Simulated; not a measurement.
Input:

Input:
```yaml
crystal:
  lattice:
    - [0.0, 1.812051554, 1.812051554]
    - [1.812051554, 0.0, 1.812051554]
    - [1.812051554, 1.812051554, 0.0]
  atoms:
    - { symbol: B, position: [0.0, 0.0, 0.0] }
    - { symbol: N, position: [0.25, 0.25, 0.25] }
kpoints:
  mp_grid: { grid: [13, 13, 13] }
  band_path:
    path:
      - [[0.0, 0.0, 0.0], [0.5, 0.0, 0.5], [0.625, 0.25, 0.625]]  # Γ-X-U
      - [[0.375, 0.375, 0.75], [0.0, 0.0, 0.0], [0.5, 0.5, 0.5], [0.5, 0.25, 0.75], [0.5, 0.0, 0.5]]  # K-Γ-L-W-X
      - [VBM, CBM]
    npoints: 18
basis: { xc_grid: 2 }
hamiltonian:
  xc: pbe
  pseudopotentials: { paw: { folder: ./paw }, kind: paw }
scf:
  n_extra_bands: 8
  convergence: { dr2_threshold: 0.0000000001 }
  occupations: { method: fixed }
checkpoint: { write: static.run }
output:
  forces: true
  stress: true
  eigenvalues: true
  cutoff_correction: 700 eV
  dos:
    e_range: [-15.0, 12.0]
    de: 0.05
    nscf_kmesh: { grid: [20, 20, 20] }
    projected: { site_lists: { cell: [B, N] } }
```

Output (shortened):

```
Pseudopotential: B, paw, valence charge 3
Pseudopotential: N, paw, valence charge 5
Functional definition: PBE
Crystal: 2 atoms, lattice volume = 11.900 Å³
Basis set: ecut = 420 eV, 259 PW (Γ), exchange–correlation on 36×36×36 points (8 copies of the dense FFT grid, shifted against one another)
Bands: 12, of which v1, the nominal top of the filled ones, is band 4 counted from 1 (3 counted from 0)
Symmetry: 24 space group operations
Space group: F-43m (ITA 216), of the structure as read, at distance tolerance 2.3e-5 Å
k-points: 84 of 2197 (time reversal used)
SCF iter   1: F=—  HF=-542.921439 eV  |F-HF|=—  |Δ(HF+E_count)|=         —  Δρ=1.44e-1  dr2=2.00e0  ethr=3.10e-3  ⟨swp⟩=4.0  Hψ=4675  notcnv=0  defer=478
preconditioner: auto → none
SCF iter   2: F=—  HF=-542.334912 eV  |F-HF|=—  |Δ(HF+E_count)|=   5.87e-1  Δρ=6.39e-2  dr2=2.66e-1  ethr=3.10e-3  ⟨swp⟩=2.5  Hψ=2300  notcnv=0  defer=365
SCF iter   3: F=—  HF=-542.283433 eV  |F-HF|=—  |Δ(HF+E_count)|=   5.15e-2  Δρ=2.31e-2  dr2=3.80e-2  ethr=3.10e-3  ⟨swp⟩=2.6  Hψ=1081  notcnv=0  defer=474
SCF iter   4: F=—  HF=-542.280017 eV  |F-HF|=—  |Δ(HF+E_count)|=   3.42e-3  Δρ=3.01e-3  dr2=3.72e-4  ethr=4.75e-4  ⟨swp⟩=3.0  Hψ=1252  notcnv=0  defer=494
SCF iter   5: F=—  HF=-542.280170 eV  |F-HF|=—  |Δ(HF+E_count)|=   1.53e-4  Δρ=2.65e-4  dr2=4.03e-6  ethr=4.65e-6  ⟨swp⟩=3.0  Hψ=1131  notcnv=0  defer=495
SCF iter   6: F=—  HF=-542.280171 eV  |F-HF|=—  |Δ(HF+E_count)|=   7.79e-7  Δρ=2.04e-5  dr2=1.28e-8  ethr=5.04e-8  ⟨swp⟩=2.2  Hψ=1056  notcnv=0  defer=277
SCF iter   7: F=—  HF=-542.280172 eV  |F-HF|=—  |Δ(HF+E_count)|=   3.61e-7  Δρ=2.13e-6  dr2=4.49e-10  ethr=1.60e-10  ⟨swp⟩=2.1  Hψ=1333  notcnv=0  defer=270
SCF iter   8: F=-542.280172 eV  HF=-542.280172 eV  |F-HF|=1.14e-12  |Δ(HF+E_count)|=  8.75e-11  Δρ=1.91e-7  dr2=2.58e-12  ethr=1.25e-12  ⟨swp⟩=9.0  Hψ=5167  notcnv=0
SCF 1 converged in 8 iterations: F = -542.280172 eV  dr2 = 2.58e-12
NSCF: frozen V_eff on 16 k-points
NSCF: frozen V_eff on 16 k-points
NSCF: frozen V_eff on 16 k-points
NSCF: frozen V_eff on 5 k-points
NSCF: frozen V_eff on 5 k-points
NSCF: frozen V_eff on 11 k-points
NSCF: frozen V_eff on 9 k-points
NSCF: frozen V_eff on 5 k-points
NSCF: frozen V_eff on 11 k-points
NSCF: frozen V_eff on 7 k-points
NSCF: frozen V_eff on 6 k-points
NSCF: frozen V_eff on 4 k-points
NSCF: frozen V_eff on 6 k-points
NSCF: frozen V_eff on 4 k-points
NSCF: frozen V_eff on 6 k-points
NSCF: frozen V_eff on 4 k-points
NSCF: frozen V_eff on 4 k-points
NSCF: frozen V_eff on 2 k-points
NSCF: frozen V_eff on 129 k-points
NSCF: frozen V_eff on 256 k-points
SCF converged after 8 iterations
Free energy (F): -542.280172 eV
Harris-Foulkes:  -542.280172 eV  (|F-HF|=1.14e-12)
Internal energy: -542.280172 eV  (E = F + TS)
E sigma→0 (E₀):  -542.280172 eV
Estimated correction to a cutoff of 700 eV: -0.004359 eV
Fermi energy:    11.048662 eV
--- Per-component energies (eV) ---
  E_band       = 25.695984
  E_kinetic    = 183.192786
  E_local      = -159.622348  (includes V_loc(G=0)·N_el)
  E_nonlocal   = 42.147386
  E_hartree    = 49.223367
  E_xc         = -93.114218
  E_vxc        = -115.140706  (∫ρ·V_xc dr)
  E_paw        = -206.623686  (= ΣΔE_a)
  E_vpaw       = -23.328843  (= ΣTr[D̂ρ^β])
  E_aug_tail   = 0.000993  (compensation charges beyond the density's cutoff)
  E_ewald      = -357.484451
  E_smearing   =  0.000000  (= −TS)
  E_closure    =  0.000000  (closes the sum)
  Σ components = -542.280172   (vs F -542.280172, Δ=0.00e0)
  [band-id]    e_kinetic+e_local+e_nonlocal+2·e_hartree+e_vxc+e_vpaw+e_augmentation_tail = 25.696001   (vs E_band 25.695984, Δ=1.73e-5)
--- Forces (eV/Å), atoms counted from 1 ---
  atom   1  B      0.00000000     0.00000000     0.00000000
  atom   2  N      0.00000000     0.00000000     0.00000000
  max |Σ_I F_I| component: 4.81e-16 eV/Å
--- Stress (GPa, compression-positive) ---
       -0.007617       0.000000       0.000000
        0.000000      -0.007617       0.000000
        0.000000       0.000000      -0.007617
  P = ⅓ Tr σ = -0.0076 GPa (-0.076 kbar)
--- Band table (eV; the first three rows and the last of 84) ---
  k-point 0: bands = ["-9.0987", "11.0487", "11.0487", "11.0487", "19.8379", "19.8379", "19.8379", "21.2481", "35.5920", "38.6974", "38.6974", "39.2777"]
  k-point 1: bands = ["-8.9553", "10.2661", "10.8950", "10.8950", "20.0096", "20.0715", "20.0715", "21.7416", "35.4386", "36.6597", "36.6597", "39.0148"]
  k-point 2: bands = ["-8.5298", "8.4131", "10.5099", "10.5099", "20.2781", "20.6357", "20.6357", "22.9453", "34.9872", "35.1276", "35.1276", "38.7495"]
  k-point 83: bands = ["-3.3432", "3.2635", "4.1537", "5.0512", "20.4914", "23.9799", "25.0871", "26.4948", "30.0633", "36.4999", "40.2170", "44.3290"]
```

Cost: roughly 5 core-seconds on shared cores.

The PBE relaxation kept the symmetry of its start.

Potentials: the earlier of the program's two PAW sets.

The program is a plane-wave DFT code.
